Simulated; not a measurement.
**Property card for TiC**

TiC:
```
TiC
1.0
    2.71088     0.00000     0.00000
    0.00000     2.71088     0.00000
    0.00000     0.00000     2.71088
Ti C
1 1
Cartesian
  0.00000   0.00000   0.00000
  1.35544   1.35544   1.35544
```

Space group Pm-3m (No. 221), CsCl type; conventional cell a = b = c = 2.7109 Å, α = β = γ = 90.00°.

Method: the unnamed program at the PBE level (PAW). Geometry: relaxed at this level of theory. Other levels are named where they apply.

**Cell and energy**

```yaml
volume_per_atom: 9.96 Å³
density: 4.99 g/cm³
Formation energy from the elements (no fitted shifts): 352 meV/atom
```

**Electronic structure**

```yaml
electronic_character: metallic (no gap)
Density of states at the Fermi level: 1.8 states/eV per atom (mean over ±0.08 eV)
```

**Mechanics**

```yaml
Bulk modulus (Birch–Murnaghan fit): 219 GPa
Pressure derivative B′: 3.9
```

The cell is a constructed one: a structure type filled with these elements; neither database checked (COD, Materials Project) lists it. It is not the phase usual at ambient conditions (space group No. 225). The cell was relaxed with PBE under the symmetry of its start; its stability against distortions is not shown here. No spin polarisation was allowed. The references are the lowest solids computed at this level, not always the standard phases.

Potentials: the later of the program's two PAW sets.
